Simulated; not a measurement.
Input:

Input:
```yaml
crystal:
  lattice:
    - [6.0942644991, 1.8665473432, 0.0]
    - [-6.0942644991, 1.8665473432, 0.0]
    - [-1.9191824568, 0.0, 6.2734273834]
  atoms:
    - { symbol: Ti, position: [0.8055161827, 0.1944838173, 0.7172827328] }
    - { symbol: Ti, position: [0.1944838173, 0.8055161827, 0.2827172672] }
    - { symbol: Ti, position: [0.1006121524, 0.8993878476, 0.7096259719] }
    - { symbol: Ti, position: [0.8993878476, 0.1006121524, 0.2903740281] }
    - { symbol: O, position: [0.0583206074, 0.9416793926, 0.3704644669] }
    - { symbol: O, position: [0.9416793926, 0.0583206074, 0.6295355331] }
    - { symbol: O, position: [0.6384662922, 0.3615337078, 0.7058387187] }
    - { symbol: O, position: [0.3615337078, 0.6384662922, 0.2941612813] }
    - { symbol: O, position: [0.1330284824, 0.8669715176, 0.003691456] }
    - { symbol: O, position: [0.8669715176, 0.1330284824, 0.996308544] }
    - { symbol: O, position: [0.7360294003, 0.2639705997, 0.3470267678] }
    - { symbol: O, position: [0.2639705997, 0.7360294003, 0.6529732322] }
kpoints:
  mp_grid: { grid: [8, 8, 5] }
hamiltonian:
  xc: r2scan
  pseudopotentials: { kind: paw }
scf:
  occupations: { method: gaussian, width: 0.01 }
relax:
  f_tol: 0.01
  max_steps: 60
  cell: { stress_tol: 0.03 }
output: { eigenvalues: true }
```

Output (shortened):

```
Pseudopotential: Ti, paw, valence charge 12
Pseudopotential: O, paw, valence charge 6
Functional definition: r2SCAN
Crystal: 12 atoms, lattice volume = 142.723 Å³
Basis set: ecut = 500 eV, 3621 PW (Γ), exchange–correlation on 192×192×192 points (64 copies of the dense FFT grid, shifted against one another)
Bands: 60, of which v1, the nominal top of the filled ones, is band 48 counted from 1 (47 counted from 0)
Symmetry: 4 space group operations
Space group: C2/m (ITA 12), of the structure as read, at distance tolerance 5.2e-5 Å
k-points: 93 of 320
SCF iter   1: F=—  HF=-14585.229987 eV  |F-HF|=—  |Δ(HF+E_count)|=         —  Δρ=2.38e-2  dr2=9.31e-1  dr2_τ=7.63e-1  ethr=1.77e-3  ⟨swp⟩=5.0  Hψ=20991  notcnv=0  defer=11
preconditioner: auto → Resta (q_TF=auto, 2.554 Å⁻¹)
SCF iter   2: F=—  HF=-14585.320379 eV  |F-HF|=—  |Δ(HF+E_count)|=   9.04e-2  Δρ=1.18e-2  dr2=1.04e-1  dr2_τ=5.17e-2  ethr=9.70e-4  ⟨swp⟩=3.0  Hψ=11499  notcnv=0  defer=501
SCF iter   3: F=—  HF=-14585.306820 eV  |F-HF|=—  |Δ(HF+E_count)|=   1.36e-2  Δρ=3.84e-3  dr2=1.18e-2  dr2_τ=1.16e-3  ethr=1.09e-4  ⟨swp⟩=2.0  Hψ=8161  notcnv=0  defer=501
SCF iter   4: F=—  HF=-14585.307138 eV  |F-HF|=—  |Δ(HF+E_count)|=   3.19e-4  Δρ=1.30e-3  dr2=1.62e-3  dr2_τ=3.17e-4  ethr=1.22e-5  ⟨swp⟩=2.0  Hψ=7929  notcnv=0  defer=501
SCF iter   5: F=—  HF=-14585.307251 eV  |F-HF|=—  |Δ(HF+E_count)|=   1.13e-4  Δρ=3.94e-4  dr2=1.83e-4  dr2_τ=3.64e-5  ethr=1.69e-6  ⟨swp⟩=2.0  Hψ=8125  notcnv=0  defer=501
SCF iter   6: F=—  HF=-14585.307274 eV  |F-HF|=—  |Δ(HF+E_count)|=   2.26e-5  Δρ=1.28e-4  dr2=2.97e-5  dr2_τ=2.16e-6  ethr=1.91e-7  ⟨swp⟩=2.0  Hψ=7917  notcnv=0  defer=501
SCF iter   7: F=—  HF=-14585.307427 eV  |F-HF|=—  |Δ(HF+E_count)|=   1.53e-4  Δρ=6.43e-5  dr2=5.87e-6  dr2_τ=6.93e-7  ethr=3.09e-8  ⟨swp⟩=2.0  Hψ=7796  notcnv=0  defer=501
SCF iter   8: F=—  HF=-14585.307427 eV  |F-HF|=—  |Δ(HF+E_count)|=   2.67e-9  Δρ=2.49e-5  dr2=9.76e-7  dr2_τ=5.95e-8  ethr=6.12e-9  ⟨swp⟩=2.0  Hψ=8028  notcnv=0  defer=501
SCF iter   9: F=-14585.307427 eV  HF=-14585.307427 eV  |F-HF|=1.88e-8  |Δ(HF+E_count)|=   1.12e-7  Δρ=5.52e-6  dr2=6.79e-8  dr2_τ=4.68e-9  ethr=1.04e-10  ⟨swp⟩=9.6  Hψ=25571  notcnv=0
SCF 1 converged in 9 iterations: F = -14585.307427 eV  dr2 = 6.79e-8
relax step   1: F+E_penalty+E_count = -14585.30742714 eV  Δ(F+E_penalty+E_count) = +0.000e0 eV  max|allowed force component| = 7.029e-3 eV/Å  Δτ_max = 0.0000 Å  P = +0.006 GPa  Ω = 142.723 Å³  (9 SCF iters, dr2 threshold 1.00e-7 eV, accepted)
Crystal: 12 atoms, lattice volume = 142.725 Å³
iter 1 solved again at ethr=4.19e-10 eV; its pass at ethr=3.10e-3 eV (dr2=4.03e-7 eV) is discarded
SCF iter   1: F=—  HF=-14585.307429 eV  |F-HF|=—  |Δ(HF+E_count)|=         —  Δρ=1.97e-5  dr2=3.96e-7  dr2_τ=6.42e-6  ethr=4.19e-10  ⟨swp⟩=2.7  Hψ=22594  notcnv=0
preconditioner: auto → Resta (q_TF=auto, 2.554 Å⁻¹)
SCF iter   2: F=—  HF=-14585.307429 eV  |F-HF|=—  |Δ(HF+E_count)|=   6.17e-7  Δρ=9.53e-6  dr2=1.22e-7  dr2_τ=8.45e-9  ethr=4.12e-10  ⟨swp⟩=2.0  Hψ=9280  notcnv=0
SCF iter   3: F=—  HF=-14585.307429 eV  |F-HF|=—  |Δ(HF+E_count)|=   6.48e-9  Δρ=4.53e-6  dr2=2.71e-8  dr2_τ=3.91e-9  ethr=1.27e-10  ⟨swp⟩=2.2  Hψ=7747  notcnv=0
SCF iter   4: F=-14585.307429 eV  HF=-14585.307429 eV  |F-HF|=2.40e-10  |Δ(HF+E_count)|=   3.88e-9  Δρ=1.66e-6  dr2=3.80e-9  dr2_τ=3.68e-10  ethr=4.36e-12  ⟨swp⟩=3.4  Hψ=22017  notcnv=0
SCF 2 converged in 4 iterations: F = -14585.307429 eV  dr2 = 3.80e-9
relax step   2: F+E_penalty+E_count = -14585.30742940 eV  Δ(F+E_penalty+E_count) = -2.261e-6 eV  max|allowed force component| = 2.874e-3 eV/Å  Δτ_max = 0.0002 Å  P = +0.002 GPa  Ω = 142.725 Å³  energy of the carried Pulay correction = -1.309e-6 eV  (4 SCF …
Crystal: 12 atoms, lattice volume = 142.725 Å³
iter 1 solved again at ethr=8.35e-9 eV; its pass at ethr=3.10e-3 eV (dr2=8.01e-6 eV) is discarded
SCF iter   1: F=—  HF=-14585.307429 eV  |F-HF|=—  |Δ(HF+E_count)|=         —  Δρ=1.68e-6  dr2=3.81e-9  dr2_τ=4.05e-10  ethr=8.35e-9  ⟨swp⟩=4.4  Hψ=41075  notcnv=0
preconditioner: auto → Resta (q_TF=auto, 2.554 Å⁻¹)
SCF iter   2: F=—  HF=-14585.307429 eV  |F-HF|=—  |Δ(HF+E_count)|=   6.76e-8  Δρ=9.05e-7  dr2=1.19e-9  dr2_τ=1.38e-10  ethr=3.96e-12  ⟨swp⟩=2.7  Hψ=8971  notcnv=0
SCF iter   3: F=—  HF=-14585.307429 eV  |F-HF|=—  |Δ(HF+E_count)|=  3.93e-10  Δρ=5.24e-7  dr2=5.34e-10  dr2_τ=2.24e-11  ethr=1.24e-12  ⟨swp⟩=2.2  Hψ=6572  notcnv=0
SCF iter   4: F=—  HF=-14585.307429 eV  |F-HF|=—  |Δ(HF+E_count)|=  3.55e-10  Δρ=2.80e-7  dr2=1.48e-10  dr2_τ=1.64e-11  ethr=1.00e-12  ⟨swp⟩=2.0  Hψ=7609  notcnv=0
SCF iter   5: F=-14585.307429 eV  HF=-14585.307429 eV  |F-HF|=7.28e-12  |Δ(HF+E_count)|=  7.28e-12  Δρ=1.21e-7  dr2=2.44e-11  dr2_τ=2.47e-12  ethr=1.00e-12  ⟨swp⟩=3.9  Hψ=19414  notcnv=0
SCF 3 converged in 5 iterations: F = -14585.307429 eV  dr2 = 2.44e-11
relax step   3: F+E_penalty+E_count = -14585.30742935 eV  Δ(F+E_penalty+E_count) = +5.162e-8 eV  max|allowed force component| = 2.857e-3 eV/Å  Δτ_max = 0.0000 Å  P = +0.002 GPa  Ω = 142.725 Å³  stress off target by 1.57e-2 GPa  SCF on the basis re-selected at …
basis re-selected at this cell: Δ(F+E_penalty+E_count) = +5.162e-8 eV, ΔP =  0.000 GPa vs the last step
the relaxation is at rest under the 4 symmetry operations that the run kept from its start: a minimum is not shown …
SCF converged after 5 iterations
Stability not checked: this state was not tested for a lower state beside it, because too few of the mixer's solves of this state at the end of the SCF gave a …
Free energy (F): -14585.307429 eV
Harris-Foulkes:  -14585.307429 eV  (|F-HF|=7.28e-12)
Internal energy: -14585.307429 eV  (E = F + TS)
E sigma→0 (E₀):  -14585.307429 eV
Fermi energy:    7.723529 eV
--- Per-component energies (eV) ---
  E_band       = -1066.843728
  E_kinetic    = 2503.269816
  E_local      = -7890.501177  (includes V_loc(G=0)·N_el)
  E_nonlocal   = 385.579345
  E_hartree    = 3113.582077
  E_xc         = -964.599559
  E_vxc        = -1385.876234  (∫ρ·V_xc dr)
  E_paw        = -5496.358986  (= ΣΔE_a)
  E_vpaw       = -998.528463  (= ΣTr[D̂ρ^β])
  E_aug_tail   = 0.008468  (compensation charges beyond the density's cutoff)
  E_vtau       = 92.040225  (kinetic-family band-sum trace: ∫τ·v_τ [+ j·A + Jᵃ·Aᵃ] dr)
  E_ewald      = -6235.018057
  E_core_change = -1.269356  (= ΣΔE_core)
  E_smearing   =  0.000000  (= −TS)
  E_closure    =  0.000000  (closes the sum)
  Σ components = -14585.307429   (vs F -14585.307429, Δ=0.00e0)
  [band-id]    e_kinetic+e_local+e_nonlocal+2·e_hartree+e_vxc+e_vpaw+e_augmentation_tail+e_vtau = -1066.843865   (vs E_band -1066.843728, Δ=-1.37e-4)
--- Forces (eV/Å), atoms counted from 1 ---
  atom   1  Ti    -0.00190323     0.00000000    -0.00263051
  atom   2  Ti     0.00190323     0.00000000     0.00263051
  atom   3  Ti     0.00063173     0.00000000    -0.00025905
  atom   4  Ti    -0.00063173     0.00000000     0.00025905
  atom   5  O      0.00174240     0.00000000     0.00075040
  atom   6  O     -0.00174240     0.00000000    -0.00075040
  atom   7  O      0.00214602     0.00000000    -0.00045356
  atom   8  O     -0.00214602     0.00000000     0.00045356
  atom   9  O     -0.00109416     0.00000000    -0.00285657
  atom  10  O      0.00109416     0.00000000     0.00285657
  atom  11  O      0.00002426     0.00000000    -0.00099137
  atom  12  O     -0.00002426     0.00000000     0.00099137
  max |Σ_I F_I| component: 4.34e-19 eV/Å
--- Stress (GPa, compression-positive) ---
       -0.007047       0.000000       0.002621
        0.000000      -0.003078       0.000000
        0.002620       0.000000       0.015414
  P = ⅓ Tr σ = 0.0018 GPa (0.018 kbar)
--- Band table (eV; the first three rows and the last of 93) ---
  k-point 0: bands = ["-52.1574", "-52.1443", "-52.0411", "-52.0344", "-27.5385", "-27.4796", "-27.4577", "-27.3718", "-27.2998", "-27.2993", "-27.2977", "-27.2686", "-27.1971", "-27.1945", "-27.1830", "-27.1767", "-12.3912", "-11.6727", "-11.2726", …
  k-point 1: bands = ["-52.1572", "-52.1444", "-52.0413", "-52.0343", "-27.5350", "-27.4804", "-27.4469", "-27.3709", "-27.3009", "-27.2979", "-27.2948", "-27.2865", "-27.1984", "-27.1954", "-27.1814", "-27.1760", "-12.3582", "-11.6852", "-11.3049", …
  k-point 2: bands = ["-52.1569", "-52.1447", "-52.0416", "-52.0341", "-27.5345", "-27.4797", "-27.4081", "-27.3685", "-27.3422", "-27.3017", "-27.2967", "-27.2833", "-27.2002", "-27.1968", "-27.1793", "-27.1750", "-12.2994", "-11.7104", "-11.3459", …
  k-point 92: bands = ["-52.1558", "-52.1449", "-52.0420", "-52.0345", "-27.5012", "-27.4330", "-27.3902", "-27.3705", "-27.3423", "-27.3067", "-27.3007", "-27.2945", "-27.2399", "-27.2230", "-27.1962", "-27.1727", "-12.0920", "-11.7677", "-11.2717", …
--- Relaxed structure (2 steps of the walk, 2 accepted, 1 SCFs on fresh bases) ---
  F+E_penalty+E_count = -14585.30742935 eV   max|allowed force component| = 2.857e-3 eV/Å   (the final SCF, on the basis selected at the relaxed cell)
  cell:  # Å, volume = 142.7249 Å³
    - [6.094220157242196, 1.866519218449437, 0.00019177129126003004]
    - [-6.094220157242196, 1.866519218449437, -0.00019177129126003004]
    - [-1.9189710837318092, 0.0, 6.273573366693543]
  atoms:
    - { symbol: Ti, position: [0.8055148611520261, 0.1944851388479738, 0.7172771088985865] }
    - { symbol: Ti, position: [0.19448513884797386, 0.8055148611520261, 0.2827228911014134] }
    - { symbol: Ti, position: [0.1006079974424842, 0.8993920025575156, 0.7096201368752109] }
    - { symbol: Ti, position: [0.8993920025575157, 0.10060799744248416, 0.2903798631247891] }
    - { symbol: O, position: [0.05832481596052518, 0.9416751840394747, 0.37047755528576093] }
    - { symbol: O, position: [0.9416751840394747, 0.0583248159605252, 0.629522444714239] }
    - { symbol: O, position: [0.6384712763179357, 0.3615287236820641, 0.7058175974088889] }
    - { symbol: O, position: [0.3615287236820642, 0.6384712763179357, 0.29418240259111117] }
    - { symbol: O, position: [0.13301635843646173, 0.8669836415635381, 0.003688858973924682] }
    - { symbol: O, position: [0.8669836415635381, 0.1330163584364618, 0.9963111410260752] }
    - { symbol: O, position: [0.736028707395792, 0.2639712926042078, 0.34701178295868873] }
    - { symbol: O, position: [0.2639712926042078, 0.7360287073957918, 0.6529882170413112] }
```

Cost: about 4 core-minutes (a rough figure) on shared cores.

The first step of the workflow began from a Materials Project structure, measured or hypothetical; the Crystallography Open Database copy checked does not list it. It is not the phase usual at ambient conditions (space group No. 61, 136, 141). Symmetry was held in the r²SCAN relaxation; whether a distortion lowers the energy is not shown. The run is not spin-polarised.

Potentials: the later of the program's two PAW sets.

The program is a plane-wave DFT code.
